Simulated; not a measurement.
# TlCl with Na replacing Tl: gradients before and after relaxing the atoms

Start: a supercell of TlCl (CsCl type, Pm-3m) built from a structure deposited in the COD (the entry's cell lengths or inner coordinates differ somewhat from later room-temperature determinations), with all atoms left at the host's positions.

```cif
data_NaTl15Cl16
_symmetry_space_group_name_H-M 'Fm-3m'
_symmetry_Int_Tables_number 225
_cell_length_a 15.3360
_cell_length_b 15.3360
_cell_length_c 15.3360
_cell_angle_alpha 90.000
_cell_angle_beta 90.000
_cell_angle_gamma 90.000
loop_
_atom_site_label
_atom_site_type_symbol
_atom_site_symmetry_multiplicity
_atom_site_Wyckoff_symbol
_atom_site_fract_x
_atom_site_fract_y
_atom_site_fract_z
Na Na 4 a 0.0000 0.0000 0.0000
Tl2 Tl 24 d 0.0000 0.2500 0.2500
Tl5 Tl 8 c 0.2500 0.2500 0.2500
Tl8 Tl 24 e 0.2500 0.5000 0.5000
Tl12 Tl 4 b 0.5000 0.5000 0.5000
Cl17 Cl 32 f 0.1250 0.1250 0.1250
Cl21 Cl 32 f 0.3750 0.3750 0.3750
```

One atom of each set is listed; the run and its k-mesh use a cell of 32 atoms with edges of 10.84, 10.84, 10.84 Å.

Computed with an electronic-structure code: DFT, PBE, plane waves and PAW, scalar-relativistic, 420 eV cutoff, Γ-centred 2×2×2 k-points, Fermi–Dirac smearing 0.01 eV.

The largest force at the start is 0.20 eV/Å. Relaxing the ions at fixed cell moves them by 0.122 Å at most (atom 32, Cl) and 0.066 Å rms.

| site | moved (Å) | first shell before | first shell after | V_zz before (10²¹ V/m²) | η before |
| --- | --- | --- | --- | --- | --- |
| Na | 0.000 | 8 Cl at 3.32 Å | 8 Cl at 3.20 Å | 0.00 | – |
| Tl2 | 0.000 | 8 Cl at 3.32 Å | 8 Cl at 3.31–3.36 Å | -0.027 | 0.72 |
| Tl8 | 0.028 | 8 Cl at 3.32 Å | 8 Cl at 3.26–3.35 Å | -0.060 | 0.00 |
| Cl17 | 0.122 | 1 Na at 3.32 Å, 7 Tl at 3.32 Å | 1 Na at 3.20 Å, 7 Tl at 3.26–3.44 Å | 0.056 | 0.00 |
| Cl21 | 0.043 | 8 Tl at 3.32 Å | 8 Tl at 3.28–3.36 Å | 0.053 | 0.00 |

Question: How do the gradients change?

Answer: 

| site | V_zz after | η after | change of V_zz |
| --- | --- | --- | --- |
| Na | 0.00 | – | 0.00 |
| Tl2 | -1.29 | 0.57 | – |
| Tl8 | -0.80 | 0.00 | -0.74 |
| Cl17 | -0.42 | 0.00 | -0.48 |
| Cl21 | 0.49 | 0.00 | +0.44 |

The largest change of V_zz along a kept axis is on Tl8, from -0.060 to -0.80. The whole tensor moves most on Tl2, by 1.31 along its most changed direction. Small gradients that grow severalfold: Tl2 (-0.027 to -1.29). V_zz changes sign on Cl17 (same axis). On Tl2 the largest principal value lies along another axis in the second run, so the two V_zz can't be compared directly. Other sites without a gradient aren't listed.

The defect repeats with the cell of 32 atoms, so it feels its images: sites between two images don't show the values beside a lone defect, and zeros or small values of η there can come from the images' arrangement. Spin–orbit coupling is left out, which by the program's warning shifts gradients at and beside heavy atoms such as Tl by some per cent, and by up to a factor of two.
Before: The neighbours have not yet relaxed around the defect (largest force 0.20 eV/Å), so a real crystal will differ.
After: The relaxation keeps the site symmetry m-3m of the start, so the impurity can't leave its site; a start off the site could end lower.

Cost: of two timed runs behind this (inputs of 32 atoms), the shorter needed 40 s of wall time and the longer 73 s, on one thread of Intel Xeon Platinum 8488C (Sapphire Rapids). Launch command: `dft run input.yaml --threads 1 --pin off --max-ram 3072MiB --backend cpu --events-out ev --progress --plain --runs-dir out`. The machines were shared, and the program was a development build.
